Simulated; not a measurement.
BP has the cubic space group Pm-3m (No. 221), the CsCl type structure, Pearson symbol cP2. Cell: a = b = c = 2.6906 Å, α = β = γ = 90.00°. B on 1a is surrounded by 8 P at 2.330 Å (cubic). P on 1b sees 8 B at 2.330 Å and 6 P at 2.691 Å. (Neighbours: up to the widest gap in distance over summed covalent radii, below 1.35, at either atom.)

**Question.** List the strongest reflections for Ag Kα radiation (λ = 0.560885 Å).

**Answer.** Simulated powder pattern, Ag Kα, λ = 0.560885 Å (kinematic, ideal powder, no thermal factors, no anomalous dispersion; the 30 strongest lines at most, above 1 %, up to 2θ = 30°):

```tsv
2θ (°)	I/Imax (%)	hkl
11.97	49	(100)
16.95	100	(110)
20.80	14	(111)
24.06	17	(200)
26.96	20	(210)
29.58	37	(211)
```

The structure was relaxed: PBEsol, not spin-polarised, no dispersion term. The cell is a decorated prototype, which may or may not be a known phase. By spglib and pymatgen, symprec 0.01 Å.
